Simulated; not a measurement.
NbO2 (rutile)

```
NbO2
1.0
    4.88949     0.00000     0.00000
    0.00000     4.88949     0.00000
    0.00000     0.00000     2.86664
Nb O
2 4
Direct
  0.50000   0.50000   0.50000
  0.00000   0.00000   0.00000
  0.71128   0.71128   0.00000
  0.28872   0.28872   0.00000
  0.78872   0.21128   0.50000
  0.21128   0.78872   0.50000
```

A phonon eigenvector at Γ is frozen into this cell: atom i moves by Q times the vector below, so Q is the largest atomic displacement, in Å. The cell is held.

```json
[
 {"atom": "Nb1", "x": "0.000", "y": "0.000", "z": "1.000"},
 {"atom": "Nb2", "x": "0.000", "y": "0.000", "z": "-1.000"},
 {"atom": "O3", "x": "0.000", "y": "0.000", "z": "0.881"},
 {"atom": "O4", "x": "0.000", "y": "0.000", "z": "0.881"},
 {"atom": "O5", "x": "0.000", "y": "0.000", "z": "-0.881"},
 {"atom": "O6", "x": "0.000", "y": "0.000", "z": "-0.881"}
]
```

Level of theory: LDA (plane waves to 420 eV, PAW, scalar-relativistic). k mesh 10×10×16 (Γ-centred), Fermi-Dirac smearing 0.05 eV. Energies are smeared free energies. With partly filled bands, energies and forces of such displacements shift with the k mesh and the smearing. NbO2 is run without spin polarisation and with no Hubbard U. NbO2 was relaxed with its symmetry unable to fall. This structure of NbO2 comes from the Materials Project and wasn't matched to a measured cell, so whether it has been observed is unchecked; the measured ambient cells at hand have space group No. 88. ΔE is measured from the undisplaced structure.

Problem. Estimate the ΔE (meV/cell) and −dE/dQ from forces (eV/Å) for Q (Å) = -0.180, -0.150, -0.120, -0.060, 0.030, 0.060, 0.120, 0.180.

Solution. 
| Q (Å) | ΔE (meV/cell) | −dE/dQ from forces (eV/Å) |
|---|---|---|
| -0.180 | 196 | 2.637 |
| -0.150 | 127 | 1.993 |
| -0.120 | 76 | 1.432 |
| -0.060 | 17 | 0.588 |
| 0.030 | 4 | -0.278 |
| 0.060 | 17 | -0.588 |
| 0.120 | 76 | -1.432 |
| 0.180 | 196 | -2.637 |

(For displaced atoms, the force is minus the slope of the energy, and its curvature is a force constant, which sets phonon frequencies.)
